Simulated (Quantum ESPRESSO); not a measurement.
```
CELL_PARAMETERS angstrom
      1.89147     1.09204     6.38213
     -1.89147     1.09204     6.38213
      0.00000    -2.18409     6.38213
ATOMIC_POSITIONS crystal
  Ba 0.00000 0.00000 0.00000
  Sr 0.50000 0.50000 0.50000
  O  0.75533 0.75533 0.75533
  O  0.24467 0.24467 0.24467
```
The cell was made here from a computed Materials Project entry: strained by +2 % along the unique axis and by -1 % across it, atoms relaxed (PBE without dispersion, pw.x of a modified build of Quantum ESPRESSO, symmetry kept). The parent is BaSrO2 in R-3m; whether this form has been observed was not checked. Stability against distortions was not tested.

A lattice sum over point charges, one formal value an element (Ba +2, Sr +2, O -2), with no Sternheimer factor, costs far less than a self-consistent run. Taken along the main axis of each site's self-consistent tensor, it gives:

| site | V along that axis, point charges (a.u.) |
|---|---|
| Ba (atom 1) | -0.013 |
| Sr (atom 2) | 0.006 |

**Question.** How do the values of a PBE PAW density (pw.x of Quantum ESPRESSO, JTH datasets) with the all-electron reconstruction of Petrilli and co-workers compare?

**Answer.** 
| site | Vzz, PAW (a.u.) | PAW over point charges |
|---|---|---|
| Ba | -0.937 | 72 |
| Sr | 0.135 | 22 |
  Cores are frozen. Ba, Sr had no test against all-electron runs. Spin–orbit coupling is left out, a limit on Ba.
